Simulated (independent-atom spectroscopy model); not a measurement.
## X-ray reflectivity of GaAs / MgO

Model calculation of the specular X-ray reflectivity by Parratt recursion with Névot-Croce roughness and Henke factors; no beam divergence or background; θ is the grazing angle of incidence, not 2θ. Photon energy 17479.3 eV; layers from the top.

```
layer  density (g/cm³)  thickness (nm)  roughness of its top (nm)
 GaAs             4.75            11.5                       0.37
  MgO             3.58       substrate                       0.68
```

| θ (°) | log₁₀ R |
| --- | --- |
| 0.09 | -0.04 |
| 0.13 | -0.31 |
| 0.17 | -1.03 |
| 0.21 | -1.82 |
| 0.25 | -2.21 |
| 0.29 | -2.33 |
| 0.33 | -2.63 |
| 0.37 | -3.03 |
| 0.41 | -3.21 |
| 0.45 | -3.25 |
| 0.49 | -3.43 |
| 0.53 | -3.73 |
| 0.57 | -3.91 |
| 0.61 | -3.94 |
| 0.65 | -4.05 |
| 0.69 | -4.27 |
| 0.73 | -4.45 |
| 0.77 | -4.52 |
| 0.81 | -4.59 |
| 0.85 | -4.75 |
| 0.89 | -4.92 |
| 0.93 | -5.02 |
| 0.97 | -5.09 |
| 1.01 | -5.21 |
| 1.05 | -5.37 |
| 1.09 | -5.49 |
| 1.13 | -5.57 |
| 1.17 | -5.67 |
| 1.21 | -5.80 |
| 1.25 | -5.93 |
| 1.29 | -6.03 |
| 1.33 | -6.13 |
| 1.37 | -6.25 |
| 1.41 | -6.37 |
| 1.45 | -6.49 |
| 1.49 | -6.59 |
| 1.53 | -6.71 |
| 1.57 | -6.83 |
| 1.61 | -6.95 |
| 1.65 | -7.06 |
| 1.69 | -7.18 |
| 1.73 | -7.30 |
| 1.77 | -7.42 |
| 1.81 | -7.54 |
| 1.85 | -7.66 |
| 1.89 | -7.78 |
| 1.93 | -7.90 |
| 1.97 | -8.03 |
| 2.01 | -8.15 |
| 2.05 | -8.28 |
| 2.09 | -8.41 |
| 2.13 | -8.54 |
| 2.17 | -8.67 |
| 2.21 | -8.80 |
| 2.25 | -8.93 |

The reflectivity stays below one half from 0.13° on. Away from its ends the grid shows no minima deeper than 0.02 in log₁₀ R, and log₁₀ R is -8.9 at 2.25°.
